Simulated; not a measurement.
Input:

Input:
```yaml
crystal:
  lattice:
    - [7.6344162443, 4.4077322738, 6.4012231507]
    - [-7.6344162443, 4.4077322738, 6.4012231507]
    - [0.0, -8.8154645475, 6.4012231507]
  atoms:
    - { symbol: In, position: [0.7465343193, 0.3352851367, 0.1701316095] }
    - { symbol: In, position: [0.1701316095, 0.7465343193, 0.3352851367] }
    - { symbol: In, position: [0.3352851367, 0.1701316095, 0.7465343193] }
    - { symbol: In, position: [0.8298683905, 0.6647148633, 0.2534656807] }
    - { symbol: In, position: [0.6647148633, 0.2534656807, 0.8298683905] }
    - { symbol: In, position: [0.2534656807, 0.8298683905, 0.6647148633] }
    - { symbol: In, position: [0.1489501951, 0.1149417015, 0.4226587339] }
    - { symbol: In, position: [0.4226587339, 0.1489501951, 0.1149417015] }
    - { symbol: In, position: [0.1149417015, 0.4226587339, 0.1489501951] }
    - { symbol: In, position: [0.5773412661, 0.8850582985, 0.8510498049] }
    - { symbol: In, position: [0.8850582985, 0.8510498049, 0.5773412661] }
    - { symbol: In, position: [0.8510498049, 0.5773412661, 0.8850582985] }
    - { symbol: In, position: [0.427001927, 0.427001927, 0.427001927] }
    - { symbol: In, position: [0.572998073, 0.572998073, 0.572998073] }
    - { symbol: Te, position: [0.0746839827, 0.6682386326, 0.5706158174] }
    - { symbol: Te, position: [0.5706158174, 0.0746839827, 0.6682386326] }
    - { symbol: Te, position: [0.6682386326, 0.5706158174, 0.0746839827] }
    - { symbol: Te, position: [0.4293841826, 0.3317613674, 0.9253160173] }
    - { symbol: Te, position: [0.3317613674, 0.9253160173, 0.4293841826] }
    - { symbol: Te, position: [0.9253160173, 0.4293841826, 0.3317613674] }
    - { symbol: Te, position: [0.830367633, 0.169632367, 0.0] }
    - { symbol: Te, position: [0.0, 0.830367633, 0.169632367] }
    - { symbol: Te, position: [0.169632367, 0.0, 0.830367633] }
    - { symbol: Te, position: [0.5606305666, 0.2271856712, 0.3192910419] }
    - { symbol: Te, position: [0.3192910419, 0.5606305666, 0.2271856712] }
    - { symbol: Te, position: [0.2271856712, 0.3192910419, 0.5606305666] }
    - { symbol: Te, position: [0.6807089581, 0.7728143288, 0.4393694334] }
    - { symbol: Te, position: [0.7728143288, 0.4393694334, 0.6807089581] }
    - { symbol: Te, position: [0.4393694334, 0.6807089581, 0.7728143288] }
    - { symbol: Te, position: [0.9086089139, 0.0913910861, 0.5] }
    - { symbol: Te, position: [0.5, 0.9086089139, 0.0913910861] }
    - { symbol: Te, position: [0.0913910861, 0.5, 0.9086089139] }
    - { symbol: Te, position: [0.1651188145, 0.1651188145, 0.1651188145] }
    - { symbol: Te, position: [0.8348811855, 0.8348811855, 0.8348811855] }
kpoints:
  mp_grid: { grid: [3, 3, 3] }
  band_path:
    path:
      - [[0.0, 0.0, 0.0], [0.5, 0.5, 0.5], [0.5172415392, 0.4827584608, 0.5]]  # Γ-T-H_2
      - [[0.5, -0.4827584608, 0.4827584608], [0.5, 0.0, 0.0], [0.0, 0.0, 0.0], [0.4913792304, -0.4913792304, 0.0]]  # H_0-L-Γ-S_0
      - [[0.5086207696, 0.0, 0.4913792304], [0.5, 0.0, 0.5], [0.0, 0.0, 0.0]]  # S_2-F-Γ
      - [VBM, CBM]
    npoints: 9
hamiltonian:
  xc: r2scan
  pseudopotentials: { kind: paw }
scf:
  n_extra_bands: 40
  convergence: { dr2_threshold: 0.0000000001 }
  occupations: { method: fixed }
checkpoint: { write: static.run }
output:
  forces: true
  stress: true
  eigenvalues: true
  cutoff_correction: 700 eV
  dos:
    e_range: [-15.0, 12.0]
    de: 0.05
    nscf_kmesh: { grid: [4, 4, 4] }
    projected: { site_lists: { cell: [In, Te] } }
```

Output (shortened):

```
Pseudopotential: In, paw, valence charge 13
Pseudopotential: Te, paw, valence charge 16
Functional definition: r2SCAN
Crystal: 34 atoms, lattice volume = 1292.425 Å³
Basis set: ecut = 500 eV, 32783 PW (Γ), exchange–correlation on 320×320×320 points (64 copies of the dense FFT grid, shifted against one another)
Bands: 291, of which v1, the nominal top of the filled ones, is band 251 counted from 1 (250 counted from 0)
Symmetry: 6 space group operations
Space group: R32 (ITA 155), of the structure as read, at distance tolerance 1.1e-4 Å
k-points: 6 of 27 (time reversal used)
SCF iter   1: F=—  HF=-218477.547633 eV  |F-HF|=—  |Δ(HF+E_count)|=         —  Δρ=4.86e-3  dr2=2.64e-1  dr2_τ=8.42e-2  ethr=1.77e-3  ⟨swp⟩=5.0  Hψ=5785  notcnv=0  defer=223
preconditioner: auto → Resta (q_TF=auto, 2.330 Å⁻¹)
SCF iter   2: F=—  HF=-218477.623189 eV  |F-HF|=—  |Δ(HF+E_count)|=   7.56e-2  Δρ=2.15e-3  dr2=5.16e-2  dr2_τ=1.21e-3  ethr=5.26e-5  ⟨swp⟩=2.5  Hψ=2898  notcnv=0  defer=226
SCF iter   3: F=—  HF=-218477.625421 eV  |F-HF|=—  |Δ(HF+E_count)|=   2.23e-3  Δρ=5.16e-4  dr2=3.65e-3  dr2_τ=1.40e-4  ethr=1.03e-5  ⟨swp⟩=3.0  Hψ=2468  notcnv=0  defer=227
SCF iter   4: F=—  HF=-218477.626050 eV  |F-HF|=—  |Δ(HF+E_count)|=   6.29e-4  Δρ=1.54e-4  dr2=5.83e-4  dr2_τ=8.77e-6  ethr=7.28e-7  ⟨swp⟩=2.2  Hψ=2205  notcnv=0  defer=227
SCF iter   5: F=—  HF=-218477.626164 eV  |F-HF|=—  |Δ(HF+E_count)|=   1.14e-4  Δρ=5.27e-5  dr2=8.35e-5  dr2_τ=1.25e-6  ethr=1.16e-7  ⟨swp⟩=2.7  Hψ=2675  notcnv=0  defer=227
SCF iter   6: F=—  HF=-218477.626173 eV  |F-HF|=—  |Δ(HF+E_count)|=   9.29e-6  Δρ=1.88e-5  dr2=9.48e-6  dr2_τ=8.69e-8  ethr=1.66e-8  ⟨swp⟩=2.2  Hψ=2613  notcnv=0  defer=210
SCF iter   7: F=—  HF=-218477.625805 eV  |F-HF|=—  |Δ(HF+E_count)|=   3.69e-4  Δρ=6.48e-6  dr2=1.11e-6  dr2_τ=1.29e-8  ethr=1.89e-9  ⟨swp⟩=2.0  Hψ=2131  notcnv=0  defer=210
SCF iter   8: F=—  HF=-218477.625805 eV  |F-HF|=—  |Δ(HF+E_count)|=   6.47e-7  Δρ=2.19e-6  dr2=1.39e-7  dr2_τ=3.09e-9  ethr=2.22e-10  ⟨swp⟩=2.0  Hψ=2482  notcnv=0  defer=210
SCF iter  12: F=-218477.625805 eV  HF=-218477.625805 eV  |F-HF|=2.91e-11  |Δ(HF+E_count)|=  2.91e-11  Δρ=2.64e-8  dr2=1.80e-11  dr2_τ=3.70e-13  ethr=1.00e-12  ⟨swp⟩=4.0  Hψ=5670  notcnv=0
SCF 1 converged in 12 iterations: F = -218477.625805 eV  dr2 = 1.80e-11
NSCF: frozen V_eff on 32 k-points
WARN: concurrent solve slots capped 8 → 4 …
NSCF: frozen V_eff on 32 k-points
WARN: concurrent solve slots capped 8 → 4 …
NSCF: frozen V_eff on 32 k-points
WARN: concurrent solve slots capped 8 → 4 …
NSCF: frozen V_eff on 32 k-points
WARN: concurrent solve slots capped 8 → 4 …
NSCF: frozen V_eff on 2 k-points
NSCF: frozen V_eff on 15 k-points
WARN: concurrent solve slots capped 8 → 6 …
NSCF: frozen V_eff on 19 k-points
WARN: concurrent solve slots capped 8 → 5 …
NSCF: frozen V_eff on 14 k-points
WARN: concurrent solve slots capped 8 → 6 …
NSCF: frozen V_eff on 31 k-points
WARN: concurrent solve slots capped 8 → 5 …
NSCF: frozen V_eff on 20 k-points
WARN: concurrent solve slots capped 8 → 5 …
NSCF: frozen V_eff on 6 k-points
NSCF: frozen V_eff on 76 k-points
WARN: pass on a band path, mesh or list of k-points …
the eigensolver's widest matrix products are made a tile of their output at a time, on all their threads, and a slot's buffer for their partial sums shrinks …
NSCF: frozen V_eff on 13 k-points
WARN: concurrent solve slots capped 8 → 6 …
SCF converged after 12 iterations
Free energy (F): -218477.625805 eV
Harris-Foulkes:  -218477.625805 eV  (|F-HF|=2.91e-11)
Internal energy: -218477.625805 eV  (E = F + TS)
E sigma→0 (E₀):  -218477.625805 eV
Estimated correction to a cutoff of 700 eV: -0.017816 eV
Fermi energy:    5.870758 eV
--- Per-component energies (eV) ---
  E_band       = -7325.070083
  E_kinetic    = 6989.879157
  E_local      = -51985.326328  (includes V_loc(G=0)·N_el)
  E_nonlocal   = -1051.093220
  E_hartree    = 27208.433692
  E_xc         = -5102.023048
  E_vxc        = -3706.015105  (∫ρ·V_xc dr)
  E_paw        = -152323.891370  (= ΣΔE_a)
  E_vpaw       = -12229.035175  (= ΣTr[D̂ρ^β])
  E_aug_tail   = -0.000664  (compensation charges beyond the density's cutoff)
  E_vtau       = 239.654168  (kinetic-family band-sum trace: ∫τ·v_τ [+ j·A + Jᵃ·Aᵃ] dr)
  E_ewald      = -42232.818775
  E_core_change = 19.214751  (= ΣΔE_core)
  E_smearing   =  0.000000  (= −TS)
  E_closure    = 0.000000  (closes the sum)
  Σ components = -218477.625805   (vs F -218477.625805, Δ=0.00e0)
  [band-id]    e_kinetic+e_local+e_nonlocal+2·e_hartree+e_vxc+e_vpaw+e_augmentation_tail+e_vtau = -7325.069784   (vs E_band -7325.070083, Δ=2.98e-4)
--- Forces (eV/Å), atoms counted from 1 ---
  atom   1  In    -0.00088246    -0.00050775    -0.00082468
  atom   2  In     0.00088095    -0.00051036    -0.00082468
  atom   3  In     0.00000151     0.00101810    -0.00082468
  atom   4  In     0.00000151    -0.00101810     0.00082468
  atom   5  In    -0.00088246     0.00050775     0.00082468
  atom   6  In     0.00088095     0.00051036     0.00082468
  atom   7  In     0.00073504    -0.00014794    -0.00109813
  atom   8  In    -0.00023940     0.00071053    -0.00109813
  atom   9  In    -0.00049564    -0.00056260    -0.00109813
  atom  10  In    -0.00049564     0.00056260     0.00109813
  atom  11  In     0.00073504     0.00014794     0.00109813
  atom  12  In    -0.00023940    -0.00071053     0.00109813
  atom  13  In     0.00000000     0.00000000    -0.00061464
  atom  14  In     0.00000000     0.00000000     0.00061464
  atom  15  Te    -0.00012945    -0.00007769    -0.00005605
  atom  16  Te     0.00013201    -0.00007327    -0.00005605
  atom  17  Te    -0.00000255     0.00015095    -0.00005605
  atom  18  Te    -0.00000255    -0.00015095     0.00005605
  atom  19  Te    -0.00012945     0.00007769     0.00005605
  atom  20  Te     0.00013201     0.00007327     0.00005605
  atom  21  Te     0.00008678     0.00000000     0.00000000
  atom  22  Te    -0.00004339     0.00007516     0.00000000
  atom  23  Te    -0.00004339    -0.00007516     0.00000000
  atom  24  Te    -0.00059117     0.00057311     0.00055315
  atom  25  Te    -0.00020075    -0.00079852     0.00055315
  atom  26  Te     0.00079191     0.00022541     0.00055315
  atom  27  Te     0.00079191    -0.00022541    -0.00055315
  atom  28  Te    -0.00059117    -0.00057311    -0.00055315
  atom  29  Te    -0.00020075     0.00079852    -0.00055315
  atom  30  Te     0.00006897     0.00000000     0.00000000
  atom  31  Te    -0.00003449     0.00005973     0.00000000
  atom  32  Te    -0.00003449    -0.00005973     0.00000000
  atom  33  Te     0.00000000     0.00000000     0.00014984
  atom  34  Te     0.00000000     0.00000000    -0.00014984
  max |Σ_I F_I| component: 7.98e-18 eV/Å
--- Stress (GPa, compression-positive) ---
       -0.001808       0.000000       0.000000
        0.000000      -0.001808       0.000000
        0.000000       0.000000      -0.001862
  P = ⅓ Tr σ = -0.0018 GPa (-0.018 kbar)
--- Band table (eV; the first three rows and the last of 6) ---
  k-point 0: bands = ["-31.4623", "-31.4622", "-31.4622", "-31.4615", "-31.4615", "-31.4615", "-31.4566", "-31.4566", "-31.4566", "-31.4564", "-31.4564", "-31.4563", "-31.4288", "-31.4288", "-31.4287", "-31.4281", "-31.4279", "-31.4279", "-31.4256", …
  k-point 1: bands = ["-31.4623", "-31.4623", "-31.4622", "-31.4615", "-31.4615", "-31.4615", "-31.4566", "-31.4566", "-31.4566", "-31.4564", "-31.4563", "-31.4563", "-31.4289", "-31.4288", "-31.4287", "-31.4280", "-31.4280", "-31.4279", "-31.4256", …
  k-point 2: bands = ["-31.4623", "-31.4623", "-31.4622", "-31.4615", "-31.4615", "-31.4615", "-31.4566", "-31.4566", "-31.4566", "-31.4564", "-31.4563", "-31.4563", "-31.4289", "-31.4288", "-31.4287", "-31.4280", "-31.4280", "-31.4279", "-31.4256", …
  k-point 5: bands = ["-31.4623", "-31.4623", "-31.4622", "-31.4615", "-31.4615", "-31.4615", "-31.4566", "-31.4566", "-31.4566", "-31.4564", "-31.4564", "-31.4563", "-31.4289", "-31.4288", "-31.4287", "-31.4280", "-31.4280", "-31.4279", "-31.4256", …
```

Cost: very roughly 5 core-hours on shared cores.

The workflow started from a Materials Project entry (that database holds measured and hypothetical structures alike); the Crystallography Open Database files this formula in space group No. 155, but the cells were not matched. Whether it is the stable phase at ambient conditions was not checked. Symmetry was held in the r²SCAN relaxation; whether a distortion lowers the energy is not shown. Spin–orbit coupling is left out wherever it is not named.

Potentials: the later of the program's two PAW sets.

The program is a plane-wave DFT code.
